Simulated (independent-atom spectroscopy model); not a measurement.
X-ray fluorescence of LiAlFeO₃

Material: LiAlFeO₃, density 3.573 g/cm³ (from a DFT-relaxed cell). Calculated with the Sherman equation for a thick sample under monochromatic light: primary fluorescence only, ideal detector. Only a fixed set of main lines is modelled (Kα, Kβ; from Sc Lℓ, Lη, Lα, Lβ1-4,6,15, Lγ1-3; from Gd Mα and Mβ, which are rough), and Siegbahn partners within 80 eV are merged at their weighted mean. Lines under 1 keV or 0.3 % are left out.

Input settings:

```yaml
task: "xrf"
elements: ["Li", "Al", "Fe", "O"]
counts: [1, 1, 1, 3]
density: 3.573   # g/cm^3
photon_energy: 8.048   # keV
incidence_angle: 90   # deg
take_off_angle: 30   # deg
```

Conditions: 8.048 keV photons, incidence 90°, take-off 30° from the surface.

```tsv
energy (keV)	assignment	relative intensity	depth (μm)
6.400	Fe Kα1,2	100.0	11
7.058	Fe Kβ1,3	15.1	13
```

The depth is the 1/e sampling depth of each line in this geometry.

No peak is listed for Li, Al, O: its lines are not excited, lie outside the range or fall under the cut.
